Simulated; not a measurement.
TiC (rock salt)

```
CELL_PARAMETERS angstrom
      0.00000     2.14662     2.14662
      2.14662     0.00000     2.14662
      2.14662     2.14662     0.00000
ATOMIC_POSITIONS crystal
  Ti 0.00000 0.00000 0.00000
  C  0.50000 0.50000 0.50000
```

The volume is varied about the relaxed value V₀ at fixed cell shape. Symmetry pins the atoms to their sites.

These are PBEsol (plane waves to 420 eV, PAW, scalar-relativistic) values and carry that method's errors. k mesh 19×19×19 (Γ-centred), Fermi-Dirac smearing 0.05 eV. Energies are smeared free energies. The relaxation of TiC began in Pnma and ended in this group. TiC is run without spin polarisation. TiC was relaxed with its symmetry unable to fall. The zero of ΔE is the relaxed starting cell. The last digit holds for this mesh only.

```csv
V (Å³/atom),ΔE (meV/atom)
8.309,281.5
8.625,169.6
8.942,89.9
9.259,37.8
9.575,8.9
9.892,0.0
10.208,8.0
10.525,30.4
10.841,65.2
11.158,110.4
11.474,164.5
```

Question: What is the fitted pressure derivative B₀′?

Answer: 4.0.

Question: What bulk modulus B₀ follows from a third-order Birch-Murnaghan fit?

Answer: 267 GPa. Check by three points about V = 9.892 Å³/atom, step 0.633: d²E/dV² ≈ (38 − 2·0 + 30) meV / 0.633² = 0.170 eV/Å⁶, and V·d²E/dV² × 160.2 = 269 GPa.

(A scan under strain: stresses follow from slopes of the energy per volume, elastic moduli from its curvatures.)
